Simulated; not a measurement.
Input:

SiCO4:
```xyz
6
Lattice="-2.2143 2.2143 3.2995 2.2143 -2.2143 3.2995 2.2143 2.2143 -3.2995" Properties=species:S:1:pos:R:3 pbc="T T T"
Si     0.0000     0.0000     0.0000
C      0.0000     2.2143     1.6498
O      0.6241     1.2447     0.8692
O      1.5903     0.9696     4.1687
O     -0.9696     1.5903     2.4304
O      3.1839     0.6241    -0.8692
```

This is the PBE-relaxed structure.

Task: All from DFT-PBE with PAW potentials, unless another level is named. Predict the band gap.

Result: 6.89 eV (indirect).

Task: Predict the smallest direct gap on the standard path.

Result: 7.18 eV.

Task: What about the formation energy from the elements (no fitted shifts)?

Result: -1.78 eV/atom.

Task: Predict the valence-band maximum.

Result: at M.

Task: And the conduction-band minimum?

Result: at Γ.

Space group I-4. The start of the workflow was typed in or built on a structure type; neither database checked (COD, Materials Project) lists it. Its standing as an ambient phase is unchecked. The PBE relaxation kept the symmetry of its start; its stability against distortions is not shown here. The volume moved by 18 % from the start of the relaxation. The references are the lowest solids computed at this level, not always the standard phases (solids in place of the gases).

Potentials: the later of the program's two PAW sets.
